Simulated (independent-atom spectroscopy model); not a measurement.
Calculated thin-foil intensities (RBEB ionisation, xraylib yields and rates) for an ideal detector. Only a fixed set of main lines is modelled (Kα, Kβ; from Sc Lℓ, Lη, Lα, Lβ1-4,6,15, Lγ1-3; from Gd Mα and Mβ, which are rough), and Siegbahn partners within 80 eV are merged at their weighted mean. Lines under 0.5 % are left out. Conditions: 100 keV beam, spectrum up to 40 keV.

**Question.** Every element of the compound shows at least one peak. Which elements are present, and in what ratio?

```
energy (keV)  relative intensity
       0.277                23.3
       0.392                79.5
       2.622                53.8
       2.816                 4.3
       4.289                 3.9
       4.730                 1.2
       4.838               100.0
       5.263                43.9
       5.276                 6.7
       5.363                10.1
       5.434                0.89
       5.613                16.2
       6.054                 7.3
       6.335                 3.9
      34.279                 3.8
      34.720                 7.0
      39.170                0.71
      39.258                 1.4
```

In this model the signal per atom, relative to the largest, is 0.434 for the peak at 0.277, 0.493 for the peak at 0.392, 1.00 for the peak at 2.622, 0.930 for the peak at 4.838.

**Answer.** Ce₂CN₃Cl. Assignments: 0.277 C Kα1,2, 0.392 N Kα1,2, 2.622 Cl Kα1,2, 2.816 Cl Kβ1,3, 4.289 Ce Lℓ, 4.730 Ce Lη, 4.838 Ce Lα1,2, 5.263 Ce Lβ1, 5.276 Ce Lβ4, 5.363 Ce Lβ3, 5.434 Ce Lβ6, 5.613 Ce Lβ2,15, 6.054 Ce Lγ1, 6.335 Ce Lγ2,3, 34.279 Ce Kα2, 34.720 Ce Kα1, 39.170 Ce Kβ3, 39.258 Ce Kβ1. Intensity over signal per atom gives C 23.3/0.434 ≈ 54, N 79.5/0.493 ≈ 160, Cl 53.8/1.00 ≈ 54, Ce 100.0/0.930 ≈ 110, in the ratio 1 : 3 : 1 : 2.
